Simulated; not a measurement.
WO3:
```xyz
12
Lattice="7.3893 0.0000 0.0000 -3.6947 6.3993 0.0000 0.0000 0.0000 3.7995" Properties=species:S:1:pos:R:3 pbc="T T T"
W      1.8473     3.1997     0.0000
W     -1.8473     3.1997     0.0000
W      3.6947     0.0000     0.0000
O      0.0000     2.7461     0.0000
O      3.6947     3.6532     0.0000
O      5.0111     1.3731     0.0000
O     -1.3165     5.0263     0.0000
O      1.3165     5.0263     0.0000
O      2.3782     1.3731     0.0000
O     -1.8473     3.1997     1.8998
O      3.6947     0.0000     1.8998
O      1.8473     3.1997     1.8998
```

Relaxed with PBEsol.

Task: Give charges and volumes of the independent atoms from Bader basins, plane-wave PAW PBEsol.

Result: 

| atom | Bader charge (e) | Bader volume (Å³) |
|---|---|---|
| W1 | +3.06 | 9.0 |
| O4 | -1.02 | 14.5 |
| O10 | -1.03 | 14.4 |

Summed over all atoms, these volumes fall short of the cell volume (179.7 Å³): part of the space in this open framework is counted to no atom. Space group P6/mmm. The workflow started from a Materials Project entry (that database holds measured and hypothetical structures alike); the Crystallography Open Database files this formula in space group No. 191, but the cells were not matched. Whether it is the stable phase at ambient conditions was not checked. Symmetry was held in the PBEsol relaxation; whether a distortion lowers the energy is not shown. No spin polarisation was allowed. No Hubbard U is applied. Spin–orbit coupling is left out wherever it is not named.

Potentials: the later of the program's two PAW sets.
